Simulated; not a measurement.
A decomposition energy, worked out: ZnCd2S

Theory: DFT PBE, scalar-relativistic, plane waves, PAW. Settings: cutoff 420 eV, Γ-centred meshes spaced at most about 0.3 Å⁻¹, and about 0.25 Å⁻¹ or finer for metals (2π included), Gaussian smearing. No spin polarisation.

Energies over the elements count from the elements' standard structures at the same level, with no fitted energy shifts.

All energies are static (0 K, no zero-point motion). The reference form of S is held partly by dispersion forces, which this level lacks.

A trial structure of ZnCd2S (reached from: CePd2Pt type (P4/mmm); relaxed: space group P4/mmm (No. 123), a = 4.598 Å, c = 3.864 Å) has a formation energy of 0.105 eV/atom. At its composition the lowest mixture among the elements and 9 reference phases computed alike (others may be missing) consists of these:

| phase | source | ΔE_f (eV/atom) |
| --- | --- | --- |
| Cd (solid) | element | -0.006 |
| ZnS (F-43m) | COD | -0.822 |

The lowest database cell of Cd (-0.006) lies slightly below the reference, hence the non-zero entry.

Q: Write the balanced decomposition and find its energy per atom, per formula unit and per mole of formula units.

A: Balancing Zn, Cd and S gives ZnCd2S → 2 Cd + ZnS. The left side holds 4 atoms, and the products take 2/4 (Cd) and 2/4 (ZnS) of them. The mixture therefore lies at 2/4 × (-0.006) + 2/4 × (-0.822) = -0.414 eV/atom. The reaction energy is -0.414 − (0.105) = -0.519 eV/atom. Times 4 atoms that is -2.076 eV per ZnCd2S, and times 96.485 it is -200 kJ per mole of ZnCd2S. Decomposition is downhill, so the trial structure is unstable against this mixture.
